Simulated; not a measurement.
## CmP, relaxed from a CuPt-type start to space group Fm-3m (read at 0.02 Å)

The computed numbers are results of PBEsol, scalar-relativistic (collinear spin) in a plane-wave PAW code at 420 eV, Γ-centred 10×10×10 mesh, 0.05 eV Gaussian smearing; PAW files: the program's generated set soft_2.

```cif
data_structure
_symmetry_space_group_name_H-M 'P 1'
_symmetry_Int_Tables_number 1
_cell_length_a 3.9907
_cell_length_b 3.9907
_cell_length_c 3.9907
_cell_angle_alpha 59.995
_cell_angle_beta 59.995
_cell_angle_gamma 59.995
_cell_volume 44.93
loop_
_atom_site_label
_atom_site_type_symbol
_atom_site_fract_x
_atom_site_fract_y
_atom_site_fract_z
_atom_site_occupancy
Cm1 Cm 0.50000 0.50000 0.50000 1
P1 P 0.00000 0.00000 0.00000 1
```

This is a trial structure: such lanthanide and actinide compounds mostly take the rock-salt structure.

Magnetic state: ferromagnetic, site spin moments Cm 6.58; P -0.10 μB.

Question: Which orbitals carry the states at the Fermi level, and how many states are there?

Answer: Within 0.1 eV of it: Cm 6d 50 %, P 3p 27 %, Cm 5f 22 % (shares among the projected shells). The density of states at the Fermi level is about 0.42 states/eV per cell, averaged over 0.3 eV.

Density of states (tetrahedra, averaged over 0.3 eV; states/eV per cell of 2 atoms; energy in eV from the Fermi level; projections on Löwdin-orthogonalised atomic orbitals, summed over sites):

```tsv
E	total	Cm 5f up	Cm 5f down	P 3p	Cm 6d up	Cm 6d down
-5.20	0.0	0.0	0.0	0.0	0.0	0.0
-4.90	0.1	0.0	0.0	0.1	0.0	0.0
-4.60	0.3	0.0	0.0	0.2	0.1	0.0
-4.30	0.8	0.1	0.0	0.4	0.2	0.1
-4.00	1.1	0.1	0.0	0.5	0.2	0.1
-3.70	1.4	0.2	0.0	0.7	0.1	0.1
-3.40	1.1	0.2	0.0	0.5	0.1	0.1
-3.10	2.1	1.1	0.0	0.6	0.1	0.1
-2.80	5.3	3.2	0.0	1.3	0.5	0.1
-2.50	15.1	14.2	0.0	0.4	0.3	0.0
-2.20	3.9	1.8	0.0	1.2	0.3	0.4
-1.90	4.5	0.8	0.1	2.2	0.5	0.7
-1.60	3.6	0.6	0.2	1.7	0.5	0.5
-1.30	2.1	0.3	0.2	1.0	0.4	0.2
-1.00	0.9	0.2	0.1	0.4	0.2	0.0
-0.70	0.5	0.1	0.0	0.2	0.2	0.0
-0.40	0.4	0.1	0.0	0.2	0.1	0.0
-0.10	0.4	0.0	0.0	0.1	0.1	0.1
0.20	0.5	0.0	0.1	0.1	0.0	0.2
0.50	1.2	0.0	0.6	0.1	0.1	0.3
0.80	2.2	0.0	1.6	0.1	0.1	0.3
1.10	7.1	0.0	6.4	0.1	0.2	0.2
1.40	10.4	0.0	9.7	0.1	0.2	0.3
1.70	2.8	0.0	2.1	0.2	0.3	0.2
2.00	1.0	0.0	0.4	0.1	0.3	0.1
2.30	1.0	0.0	0.3	0.2	0.4	0.1
2.60	1.2	0.0	0.3	0.2	0.4	0.2
2.90	1.1	0.0	0.2	0.1	0.4	0.2
3.20	1.2	0.0	0.1	0.1	0.5	0.3
3.50	1.4	0.0	0.1	0.2	0.6	0.3
3.80	1.8	0.0	0.1	0.2	0.7	0.4
4.10	1.8	0.0	0.1	0.2	0.7	0.4
```

Formal charges Cm³⁺, P³⁻ leave Cm³⁺ with an open 5f⁷ shell. The run still finds no gap: within 0.1 eV of the Fermi level the projected states are 50 % Cm 6d, 27 % P 3p, 22 % Cm 5f.

Hund's first rule gives Cm³⁺ with 7 f electrons 7 unpaired spins, a spin moment of 7 μB; the run has 6.58 μB on Cm (atomic spheres) and 7.13 f electrons on orthogonalised orbitals. The moment is close to the ion's, so in this run the shell is localised and nearly fully polarised.

Without a U the 5f levels of Cm lie too near the Fermi level, so their share of the states there, and what hangs on it, is overstated. Spin–orbit coupling, which matters for such heavy elements, is left out. The run wasn't fully tested for a lower electronic state. Site moments are of spin, integrated over atomic spheres. Only parallel moments were tried, so the real magnetic order may be another.

Cost: the run behind this (2 atoms in its input, 3 SCF iterations) took 11 s (wall time) on 4 threads (processor not recorded). The program was a development build.
